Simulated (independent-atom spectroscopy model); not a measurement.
Simulated ion backscattering from a thin film (Rutherford cross sections with L'Ecuyer screening, mean atomic weights, no energy loss or resonances); ideal resolution, and atoms about as light as the ion give no peak. Conditions: 2 MeV ⁴He ions, scattering angle 170°.

Question: Which composition gives this spectrum?

| energy (keV) | relative intensity |
| --- | --- |
| 725 | 1.6 |
| 856 | 2.1 |
| 1791 | 100.0 |

In this model the signal per atom, relative to the largest, is 0.0158 for the peak at 725, 0.0208 for the peak at 856, 1.00 for the peak at 1791.

A. NdOF
B. Nd₂OF
C. Nd₂O₂F
D. Nd₂O₃F

Answer: A. Assignments: 725 O, 856 F, 1791 Nd. Intensity over signal per atom gives O 1.6/0.0158 ≈ 100, F 2.1/0.0208 ≈ 100, Nd 100.0/1.00 ≈ 100, in the ratio 1 : 1 : 1.
